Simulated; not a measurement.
**How far is this Nb₃Au from the hull?**

Theory: DFT PBE, scalar-relativistic, plane waves, PAW. Settings: cutoff 420 eV, Γ-centred meshes spaced at most about 0.3 Å⁻¹, and about 0.25 Å⁻¹ or finer for metals (2π included), Gaussian smearing. No spin polarisation.

Formation energies are uncorrected and refer to the elements' standard structures at the same level.

Temperature and zero-point effects are left out. These runs have no spin–orbit coupling, which can matter for Au.

The competitors are the elements and 3 reference phases of this chemical system (from databases or known types: Nb3Au, Nb3Au2, NbAu2), relaxed at the same level; other known phases may be missing.

The candidate was reached from: ordered superstructure of bcc.

```cif
data_structure
_symmetry_space_group_name_H-M 'Fm-3m'
_symmetry_Int_Tables_number 225
_cell_length_a 6.6043
_cell_length_b 6.6043
_cell_length_c 6.6043
_cell_angle_alpha 90.000
_cell_angle_beta 90.000
_cell_angle_gamma 90.000
_cell_volume 288.06
loop_
_atom_site_label
_atom_site_type_symbol
_atom_site_symmetry_multiplicity
_atom_site_Wyckoff_symbol
_atom_site_fract_x
_atom_site_fract_y
_atom_site_fract_z
_atom_site_occupancy
Nb1 Nb 8 c 0.25000 0.25000 0.75000 1
Nb2 Nb 4 b 0.50000 0.00000 0.00000 1
Au1 Au 4 a 0.00000 0.00000 0.00000 1
```

Task: Where does it stand against these competitors?

Result: Not the lowest form: another structure of the same formula lies lower. Its formation energy is 0.049 eV/atom. The lowest competing phase at this composition is this:

```json
{"phase": "Nb3Au", "space group": "Pm-3n (No. 223)", "source": "COD", "share of atoms": "1.0000", "ΔE_f (eV/atom)": "-0.109"}
```

The candidate lies 158 meV/atom above this phase. The candidate matches no cell in the subsets of the Crystallography Open Database and the Materials Project at hand. It is metastable at best. Whether it is a true minimum wasn't tested by phonons. It has the BiF3 (D0_3) type.
